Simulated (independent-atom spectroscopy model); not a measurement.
X-ray reflectivity of MoS₂ / Si

Calculated: specular X-ray reflectivity by Parratt recursion with Névot-Croce roughness and Henke factors; no beam divergence or background; θ is the grazing angle of incidence, not 2θ. Photon energy 6930.3 eV; layers from the top.

```tsv
layer	density (g/cm³)	thickness (nm)	roughness of its top (nm)
MoS₂	4.86	1.74	0.21
Si	2.33	substrate	0.48
```

```
θ (°)  log₁₀ R
  0.1    -0.02
 0.15    -0.03
  0.2    -0.05
 0.25    -0.11
  0.3    -0.86
 0.35    -1.22
  0.4    -1.47
 0.45    -1.66
  0.5    -1.82
 0.55    -1.96
  0.6    -2.08
 0.65    -2.18
  0.7    -2.28
 0.75    -2.37
  0.8    -2.46
 0.85    -2.54
  0.9    -2.62
 0.95    -2.70
    1    -2.77
 1.05    -2.84
  1.1    -2.91
 1.15    -2.98
  1.2    -3.05
 1.25    -3.12
  1.3    -3.19
 1.35    -3.25
  1.4    -3.32
 1.45    -3.39
  1.5    -3.46
 1.55    -3.52
  1.6    -3.59
 1.65    -3.66
  1.7    -3.73
 1.75    -3.80
  1.8    -3.87
 1.85    -3.94
  1.9    -4.01
 1.95    -4.08
    2    -4.15
 2.05    -4.22
  2.1    -4.29
 2.15    -4.36
  2.2    -4.43
 2.25    -4.49
  2.3    -4.56
 2.35    -4.63
  2.4    -4.69
 2.45    -4.76
  2.5    -4.82
 2.55    -4.88
  2.6    -4.93
 2.65    -4.98
  2.7    -5.03
 2.75    -5.08
  2.8    -5.12
 2.85    -5.16
  2.9    -5.20
 2.95    -5.24
    3    -5.27
 3.05    -5.30
```

The reflectivity stays below one half from 0.3° on. Away from its ends the grid shows no minima deeper than 0.02 in log₁₀ R, and log₁₀ R is -5.3 at 3.05°.
